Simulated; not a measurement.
Problem. Each is relaxed and computed with an electronic-structure code at the r²SCAN level (PAW). Which is the only metal?
A) SiC, Pnma (Si on 4c, C on 4c)
B) SiO2, rutile
C) NbSi2, P6_422 (Nb on 3c, Si on 6i)
D) SiGe, Pmma (Si on 2e, Ge on 2f)

Solution. C, NbSi2, P6_422 (Nb on 3c, Si on 6i). NbSi2: metal; SiO2: gap 6.51 eV (direct); SiC: gap 3.02 eV (indirect); SiGe: gap 0.58 eV (indirect). Typed or built starts, not in the databases checked: SiC, Pnma (Si on 4c, C on 4c); SiGe, Pmma (Si on 2e, Ge on 2f). Not the usual ambient phase: SiO2, rutile; SiC, Pnma (Si on 4c, C on 4c). Standing as an ambient phase not checked: NbSi2, P6_422 (Nb on 3c, Si on 6i). All cells were relaxed under the symmetry of their starts (and spin orders); stability against distortions was not tested throughout. Rows with no word on spin ran without spin polarisation. Scalar-relativistic: spin–orbit coupling is off unless named, which matters more the heavier the elements.

Potentials: the later of the program's two PAW sets.
